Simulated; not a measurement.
KNbO3:
```cif
data_KNbO3
_chemical_formula_sum 'K1 Nb1 O3'
_space_group_name_H-M_alt 'P 1'
_space_group_IT_number 1
_cell_length_a 4.02644
_cell_length_b 4.02644
_cell_length_c 4.02644
_cell_angle_alpha 90.000
_cell_angle_beta 90.000
_cell_angle_gamma 90.000
loop_
_space_group_symop_operation_xyz
  'x, y, z'
loop_
_atom_site_label
_atom_site_type_symbol
_atom_site_fract_x
_atom_site_fract_y
_atom_site_fract_z
_atom_site_occupancy
K1 K 0.00000 0.00000 0.00000 1
Nb1 Nb 0.50000 0.50000 0.50000 1
O1 O 0.00000 0.50000 0.50000 1
O2 O 0.50000 0.50000 0.00000 1
O3 O 0.50000 0.00000 0.50000 1
```

Relaxed with PBE in a plane-wave PAW code. Indices refer to the conventional cell of Pm-3m, a = b = c = 4.026 Å, α = β = γ = 90.00°.

### Question
Simulate the powder diffraction pattern (Fe Kα, λ = 1.93735 Å; lines above 1 %) up to 2θ = 90°.

### Answer
Simulated powder pattern, Fe Kα, λ = 1.93735 Å (kinematic, ideal powder, no thermal factors, no anomalous dispersion; the 30 strongest lines at most, above 1 %, up to 2θ = 90°):

```tsv
2θ (°)	d (Å)	I/Imax (%)	hkl
27.84	4.026	46	(100)
39.78	2.847	100	(110)
57.52	2.013	40	(200)
65.09	1.801	17	(210)
72.21	1.644	36	(211)
85.76	1.424	24	(220)
```

This is a known high-temperature phase of the composition, computed here at zero pressure and temperature. Symmetry was held in the PBE relaxation; its stability against distortions is not shown here. The run is not spin-polarised.

Potentials: the later of the program's two PAW sets.
